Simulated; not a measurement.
The relaxed structure here is a generated cell of SiW2: the first start was made by a random draw of sites in a space group, and the end was not matched to a known phase here, so it may be hypothetical.

One stationary structure of SiW2. Space group Fm-3m (No. 225), AFLOW prototype AB2_cF12_225_a_c (C1, as in CaF2). Computed with r2SCAN (plane waves to 500 eV, PAW, scalar-relativistic).

Space group Fm-3m (No. 225); a = b = c = 5.828 Å, α = β = γ = 90.00°

| atom | site | symmetry | x | y | z |
|---|---|---|---|---|---|
| Si | 4a | m-3m | 0.0000 | 0.0000 | 0.0000 |
| W | 8c | -43m | 0.2500 | 0.2500 | 0.2500 |
(The calculation used a cell of 3 atoms; values per cell refer to that cell.)

```yaml
volume_per_atom: 16.50 Å³
band_gap: no gap (metallic)
Density of states at the Fermi level: about 1.6 states/eV/atom (0.05 eV Fermi–Dirac broadening, 14×14×14 k-mesh)
shortest_distances: Si–W 2.52 Å; W–W 2.91 Å
k-mesh: 14×14×14
```

Band energies at high-symmetry points (eV from the Fermi level; labels of this space group; no spin-orbit coupling), from −5 eV up to 4.7 eV:

```
point                                                     energies
-----  -----------------------------------------------------------
Γ                                  -4.16 -4.16 2.39 2.39 2.39 2.78
X           -3.66 -3.36 -3.08 -2.73 -2.73 0.10 0.10 1.08 1.08 3.07
U          -4.91 -3.38 -3.28 -2.51 -1.76 -0.06 0.06 0.42 1.07 1.99
K          -4.91 -3.38 -3.28 -2.51 -1.76 -0.06 0.06 0.42 1.07 1.99
L      -4.21 -4.21 -1.90 -1.90 -0.66 -0.61 -0.47 -0.47 -0.27 -0.27
W               -3.62 -2.55 -2.23 -2.23 -0.11 -0.11 0.65 0.86 1.85
```

The run was not spin-polarised, so magnetic order was not tested.

The run could not lose the symmetry of its start: the end is stationary, and may be a saddle point rather than a minimum.

All atoms sit on sites fixed by symmetry, so only the cell could relax.
